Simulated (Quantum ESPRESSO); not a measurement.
Field gradients of SnClF from PBE PAW (JTH datasets; density from pw.x of a modified build of Quantum ESPRESSO, gradients reconstructed from it by a script). The input of pw.x:

```
&CONTROL
  calculation = 'scf'
  prefix = 'x'
  pseudo_dir = './pseudo'
  outdir = './out'
  tprnfor = .true.
/
&SYSTEM
  ibrav = 0
  nat = 6
  ntyp = 3
  ecutwfc = 50
  ecutrho = 200
  occupations = 'fixed'
  nbnd = 32
/
&ELECTRONS
  conv_thr = 1e-11
/
ATOMIC_SPECIES
Sn 118.710 Sn.GGA_PBE-JTH.UPF
Cl 35.450 Cl.GGA_PBE-JTH.UPF
F 18.998 F.GGA_PBE-JTH.UPF
CELL_PARAMETERS angstrom
    4.054980000000     0.000000000000     0.000000000000
    0.000000000000     4.054980000000     0.000000000000
    0.000000000000     0.000000000000     7.363870000000
ATOMIC_POSITIONS crystal
Sn     0.000000000000     0.500000000000     0.796390000000
Sn     0.500000000000     0.000000000000     0.203610000000
Cl     0.500000000000     0.000000000000     0.650630000000
Cl     0.000000000000     0.500000000000     0.349370000000
F      0.500000000000     0.500000000000     0.000000000000
F      0.000000000000     0.000000000000     0.000000000000
K_POINTS automatic
6 6 3 0 0 0
```
Geometry: a computed entry of the Materials Project; it was not checked against measured cells. It is SnClF in P4/nmm; whether this form has been observed was not checked. Stability against distortions was not tested.

Vzz is the sum of three terms, each taken along its main axis: the smooth valence density, the ions (nucleus and frozen core) with the augmentation charges of all other spheres, and the all-electron minus smooth density in the atom's own sphere. The split hangs on the datasets.  Cores are frozen. Against all-electron runs on small test molecules, this scheme's |Vzz| missed by −3 to −9 % on Cl, −6 to +4 % (−29 % in KF) on F. Sn had no test against all-electron runs. Spin–orbit coupling is left out, a limit on Sn.

| site | smooth valence density | ions and other spheres | own sphere | Vzz (a.u.) |
|---|---|---|---|---|
| Sn (atoms 1, 2) | 0.042 | -0.040 | ___ | ___ |
| Cl (atoms 3, 4) | -0.074 | 0.044 | ___ | ___ |
| F (atoms 5, 6) | 0.109 | -0.097 | ___ | ___ |

Problem. Some entries are withheld; supply them.

Solution. 
- Sn (atoms 1, 2), own sphere: 0.213
- Sn (atoms 1, 2), Vzz (a.u.): 0.215
- Cl (atoms 3, 4), own sphere: -0.368
- Cl (atoms 3, 4), Vzz (a.u.): -0.398
- F (atoms 5, 6), own sphere: 0.056
- F (atoms 5, 6), Vzz (a.u.): 0.068
